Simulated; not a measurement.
hypothetical TaGe2 (fluorite)

```yaml
crystal:
  lattice:
    - [0.00000, 3.11508, 3.11508]
    - [3.11508, 0.00000, 3.11508]
    - [3.11508, 3.11508, 0.00000]
  atoms:
    - { symbol: Ta, position: [0.00000, 0.00000, 0.00000] }
    - { symbol: Ge, position: [0.25000, 0.25000, 0.25000] }
    - { symbol: Ge, position: [0.75000, 0.75000, 0.75000] }
```

The volume is varied about the relaxed value V₀ at fixed cell shape. Symmetry pins the atoms to their sites.

The numbers are results of r2SCAN (plane waves to 500 eV, PAW, scalar-relativistic), not measurements. k mesh 13×13×13 (Γ-centred), Fermi-Dirac smearing 0.05 eV. E stands for the smeared free energy. Stress and pressure are positive under compression. Spin-orbit coupling is left out, though Ta is heavy. TaGe2 is run without spin polarisation. TaGe2 was placed on the fluorite prototype; in this space group it isn't among the measured cells at hand, so it is a hypothetical phase, unless it forms under other conditions. TaGe2 was relaxed with its symmetry unable to fall. ΔE is measured from the relaxed starting cell. The last digit holds for this mesh only.

```json
[
 {"V (Å³/atom)": "18.137", "ΔE (meV/atom)": "81.6"},
 {"V (Å³/atom)": "18.540", "ΔE (meV/atom)": "50.2"},
 {"V (Å³/atom)": "18.943", "ΔE (meV/atom)": "27.1"},
 {"V (Å³/atom)": "19.346", "ΔE (meV/atom)": "withheld"},
 {"V (Å³/atom)": "19.749", "ΔE (meV/atom)": "2.8"},
 {"V (Å³/atom)": "20.152", "ΔE (meV/atom)": "0.0"},
 {"V (Å³/atom)": "20.555", "ΔE (meV/atom)": "2.6"},
 {"V (Å³/atom)": "20.958", "ΔE (meV/atom)": "10.1"},
 {"V (Å³/atom)": "21.361", "ΔE (meV/atom)": "22.0"},
 {"V (Å³/atom)": "21.764", "ΔE (meV/atom)": "37.9"},
 {"V (Å³/atom)": "22.167", "ΔE (meV/atom)": "57.5"}
]
```

Task: Fit a third-order Birch-Murnaghan form (E₀, V₀, B₀, B₀′ free) to the given rows and predict ΔE at V = 19.346.

Result: Least squares on the 10 given rows: ΔE = E₀ + (9V₀B₀/16)·y²·[2 + (B₀′ − 4)y], y = (V₀/V)^(2/3) − 1, with V₀ = 20.151 Å³/atom, B₀ = 108.0 GPa (160.2 GPa = 1 eV/Å³; the term in eV is multiplied by 1000), B₀′ = 4.26, E₀ = -0.05 meV/atom; root-mean-square residual 0.05 meV/atom. At 19.346 the fit gives 11.6 meV/atom; the calculation gives 11.6 meV/atom, the same to the digits shown. For the pressure the fit gives 4.8 GPa against the computed 4.8 GPa.

(Under strain, the slope of the energy per volume gives the stress and its curvature an elastic modulus.)
